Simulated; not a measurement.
Ga2Se3:
```
CELL_PARAMETERS angstrom
      3.40251     5.99158     0.00000
     -3.40251     5.99158     0.00000
     -2.15735     0.00000     6.41320
ATOMIC_POSITIONS crystal
  Ga 0.28087 0.21761 0.50507
  Ga 0.78239 0.71913 0.00507
  Ga 0.58450 0.58626 0.50106
  Ga 0.41374 0.41550 0.00106
  Se 0.74042 0.41500 0.88672
  Se 0.58500 0.25958 0.38672
  Se 0.21912 0.95338 0.36246
  Se 0.04662 0.78088 0.86246
  Se 0.90155 0.61376 0.39228
  Se 0.38624 0.09845 0.89228
```

Relaxed with PBE. Special points in fractions of this cell's reciprocal vectors: Γ (0.000, 0.000, 0.000); Y (0.500, 0.500, 0.000); M (0.500, 0.500, 0.500); A (0.000, 0.000, 0.500); L2 (0.000, 0.500, 0.500); V2 (0.000, 0.500, 0.000).

Question: List the band energies nearest the valence-band maximum at these points for PBE in a plane-wave PAW code.

Answer: In eV from the valence-band maximum; about four levels below and three above (degenerate sets whole), none deeper than 8.9 eV; points with the same levels are listed once.

```tsv
k	below	above
Γ	-0.89 -0.53 -0.21 0.00	1.04 1.71 2.49
Y	-1.15 -1.10 -0.52 -0.14	1.62 1.97 2.41
M	-1.62 -1.62 -0.69 -0.69	2.59 2.59 2.70 2.70
A	-0.94 -0.94 -0.39 -0.39	2.05 2.05 2.72 2.72
L2	-1.34 -1.10 -0.67 -0.42	1.54 2.00 2.43
V2	-1.51 -1.33 -0.77 -0.16	2.30 2.51 2.67
```

Space group Cc. The first step of the workflow began from a Materials Project structure, measured or hypothetical; the Crystallography Open Database files this formula in space group No. 9, but the cells were not matched. Whether it is the stable phase at ambient conditions was not checked. The cell was relaxed with PBE under the symmetry of its start; its stability against distortions is not shown here. Spin–orbit coupling is left out wherever it is not named.

Potentials: the later of the program's two PAW sets.
